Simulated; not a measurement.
# Property card for SiGe

SiGe:
Space group P6₃mc (No. 186); a = 3.9111 Å, b = 3.9111 Å, c = 6.4536 Å, α = 90.00°, β = 90.00°, γ = 120.00°

```
atom  site  symmetry       x       y       z
----  ----  --------  ------  ------  ------
Ge      2b       3m.  0.3333  0.6667  0.4997
Si      2b       3m.  0.3333  0.6667  0.1255
```

Space group P6_3mc (No. 186), wurtzite; conventional cell a = 3.911 Å, b = 3.911 Å, c = 6.454 Å, α = 90.00°, β = 90.00°, γ = 120.00°.

Method: HSE06 (plane waves, PAW). Geometry: relaxed at this level of theory. Other levels are named where they apply.

### Cell and energy

| Property | Value |
|---|---|
| Volume per atom | 21.37 Å³ |
| Density | 3.91 g/cm³ |

### Electronic structure

| Property | Result |
|---|---|
| Band gap | 0.98 eV (indirect) |
| Valence-band maximum | at Γ |
| Conduction-band minimum | at M (3 equivalent valleys) |
| Smallest direct gap on the standard path | 1.07 eV |

### Mechanics

| Quantity | Value |
|---|---|
| Bulk modulus (Birch–Murnaghan fit) | 85.3 GPa |
| Pressure derivative B′ | 4.4 |

### Charges

| Quantity | Result |
|---|---|
| Bader charges | Ge -0.28, Si +0.28 e |

The cell is a constructed one: a structure type filled with these elements; the Crystallography Open Database copy checked does not list it. Its standing as an ambient phase is unchecked. The HSE06 relaxation kept the symmetry of its start; whether a distortion lowers the energy is not shown. The hybrid was solved on a coarse mesh, the path and, where they were found, the r²SCAN edge points; its band edges are the extreme levels among these. Spin–orbit coupling is left out wherever it is not named.

Potentials: the later of the program's two PAW sets.
